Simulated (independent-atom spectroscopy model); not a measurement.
X-ray reflectivity of GaP / MgO

Calculated: specular X-ray reflectivity by Parratt recursion with Névot-Croce roughness and Henke factors; no beam divergence or background; θ is the grazing angle of incidence, not 2θ. Photon energy 8047.8 eV; layers from the top.

| layer | density (g/cm³) | thickness (nm) | roughness of its top (nm) |
| --- | --- | --- | --- |
| GaP | 3.94 | 8.87 | 0.74 |
| MgO | 3.58 | substrate | 0.94 |

(θ (°), log₁₀ R): (0.100, -0.01), (0.150, -0.02), (0.200, -0.02), (0.250, -0.05), (0.300, -0.83), (0.350, -1.35), (0.400, -1.69), (0.450, -1.95), (0.500, -2.19), (0.550, -2.41), (0.600, -2.63), (0.650, -2.83), (0.700, -3.01), (0.750, -3.18), (0.800, -3.33), (0.850, -3.47), (0.900, -3.60), (0.950, -3.74), (1.000, -3.88), (1.050, -4.02), (1.100, -4.17), (1.150, -4.31), (1.200, -4.45), (1.250, -4.58), (1.300, -4.70), (1.350, -4.83), (1.400, -4.95), (1.450, -5.08), (1.500, -5.21), (1.550, -5.35), (1.600, -5.48), (1.650, -5.62), (1.700, -5.76), (1.750, -5.89), (1.800, -6.02), (1.850, -6.15), (1.900, -6.29), (1.950, -6.42), (2.000, -6.56), (2.050, -6.71), (2.100, -6.85), (2.150, -7.00), (2.200, -7.14), (2.250, -7.29), (2.300, -7.44), (2.350, -7.58), (2.400, -7.73), (2.450, -7.89), (2.500, -8.04), (2.550, -8.20)

The reflectivity stays below one half from 0.3° on. Away from its ends the grid shows no minima deeper than 0.02 in log₁₀ R, and log₁₀ R is -8.2 at 2.55°.
